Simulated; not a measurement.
# BaCd₂Br₆ and its competing phases

Computed with DFT PBE, scalar-relativistic, plane waves, PAW. Settings: cutoff 420 eV, Γ-centred meshes spaced at most about 0.3 Å⁻¹ (2π included), Gaussian smearing. No spin polarisation.

Energies over the elements count from the elements' standard structures at the same level, with no fitted energy shifts. The references include crystalline Br.

Temperature and zero-point effects are left out. No dispersion correction is applied, so the spacing and binding between layers, chains or molecules are poorly described (CdBr2 R-3m). The reference form of Br is held partly by dispersion forces, which this level lacks.

The competitors are the elements and 7 reference phases of this chemical system (from databases or known types: Ba2Cd, Ba7Cd31, BaBr2, BaCd, BaCd11, BaCd2, CdBr2), relaxed at the same level; other known phases may be missing.

The candidate was reached from: ordered vacancies on the A sites of perovskite.

```cif
data_structure
_symmetry_space_group_name_H-M 'Fm-3m'
_symmetry_Int_Tables_number 225
_cell_length_a 10.9848
_cell_length_b 10.9848
_cell_length_c 10.9848
_cell_angle_alpha 90.000
_cell_angle_beta 90.000
_cell_angle_gamma 90.000
_cell_volume 1325.49
loop_
_atom_site_label
_atom_site_type_symbol
_atom_site_symmetry_multiplicity
_atom_site_Wyckoff_symbol
_atom_site_fract_x
_atom_site_fract_y
_atom_site_fract_z
_atom_site_occupancy
Ba1 Ba 4 a 0.00000 0.00000 0.00000 1
Cd1 Cd 8 c 0.25000 0.25000 0.75000 1
Br1 Br 24 d 0.00000 0.75000 0.75000 1
```

The lowest competing mixture at this composition:

| phase | space group | source | share of atoms | ΔE_f (eV/atom) |
| --- | --- | --- | --- | --- |
| BaBr2 | Pnma (No. 62) | Materials Project | 0.3333 | -2.246 |
| CdBr2 | R-3m (No. 166) | Materials Project | 0.6667 | -0.887 |

Problem. What are the hull's energy here, the candidate's formation energy and its margin?

Solution. The hull lies at -1.340 eV/atom, the weighted sum of the last column. The candidate has -1.163 eV/atom, which is 177 meV/atom above it (176 meV/atom from unrounded values). The candidate matches no cell in the subsets of the Crystallography Open Database and the Materials Project at hand. It is metastable at best. Whether it is a true minimum wasn't tested by phonons.
